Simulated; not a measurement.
zincblende-structured RaS

Method: PBEsol, scalar-relativistic; no spin polarisation; PAW, 600 eV, Γ-centred 8×8×8 mesh, 0.05 eV Gaussian smearing. The datasets are the program's generated set soft_2.

```
Ra S
1.0
     0.00000    3.56932    3.56932
     3.56932    0.00000    3.56932
     3.56932    3.56932    0.00000
Ra S
1 1
Direct
  0.00000 0.00000 0.00000
  0.25000 0.25000 0.25000
```

This is a trial structure: the heavier alkaline earths' oxides and chalcogenides take the rock-salt structure.

The cell is relaxed to zero pressure at this level.

| Quantity | Value |
| --- | --- |
| Space group | F-43m (No. 216) |
| Volume | 45.47 Å³/atom |
| Band gap | 2.08 eV |
| Smallest direct gap | 2.88 eV |
| Formation energy from the elements (0 K, uncorrected) | -1.71 eV/atom |
| Bulk modulus (Birch–Murnaghan) | 28 GPa |
| Pressure derivative B0′ | 4.1 |
| Shear modulus (Hill) | 3.3 GPa |
| Young's modulus | 9.6 GPa |
| Poisson's ratio | 0.44 |
| Elastically stable | barely (least eigenvalue 2.6 GPa), so the shear moduli are uncertain |

Within 0.6 eV of the edges the projected states are 96 % S 3p at the top of the valence band and 77 % Ra 7s at the bottom of the conduction band. The lowest excitation takes an electron from S back to Ra, as in polar semiconductors.

Formal charges Ra²⁺, S²⁻ balance and leave closed shells on every ion, so a band insulator is expected, and the gap is 2.08 eV.

Semilocal functionals underestimate band gaps, commonly by a third or more. Spin–orbit coupling, which matters for such heavy elements, is left out.

Wall-clock times with 2 atoms in the input, where recorded: PBEsol single point (5 runs), 2 to 8.4 s each; PBEsol elastic-constant run, 43 s. They ran on 4 threads (processor not recorded). Each time covers all that its run computed. The program was a development build.
